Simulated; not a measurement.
MoN$_{4}$Si$_{2}$:
```xyz
7
Lattice="2.8877 0.0000 0.0000 -1.4438 2.5008 0.0000 0.0000 0.0000 40.0000" Properties=species:S:1:pos:R:3 pbc="T T F"
N      0.0000     1.6672    16.5283
Si     1.4438     0.8336    17.0242
N      1.4438     0.8336    18.7573
Mo     0.0000     0.0000    20.0000
N      1.4438     0.8336    21.2427
Si     1.4438     0.8336    22.9758
N      0.0000     1.6672    23.4717
```
Free-standing layer in the xy plane with vacuum along z and no interaction between images.

Relaxed with r²SCAN+D4. Special points in fractions of this cell's reciprocal vectors: Γ (0.000, 0.000, 0.000); M (0.500, 0.000, 0.000); K (0.333, 0.333, 0.000).

Problem. List the band energies nearest the valence-band maximum at these points for DFT-r²SCAN+D4 with PAW potentials.

Solution. In eV from the valence-band maximum; about four levels below and three above (degenerate sets whole), none deeper than 8.9 eV; points with the same levels are listed once.

```
k                    below                above
-  -----------------------  -------------------
Γ   -2.71 -2.71 -2.51 0.00  3.01 3.01 3.44 3.44
M  -2.95 -2.10 -2.09 -1.05       2.89 3.29 3.37
K  -3.15 -2.82 -2.39 -0.35       1.90 4.40 5.36
```

Space group P-6m2 (MA2Z4 (prismatic core, outer Z over the empty site)-type). The layer was typed in or built on a layer type; whether it exists free-standing was not checked. The cell was relaxed with r²SCAN+D4 under the symmetry of its start; whether a distortion lowers the energy is not shown. No spin polarisation was allowed. Spin–orbit coupling is left out wherever it is not named.

Potentials: the later of the program's two PAW sets.
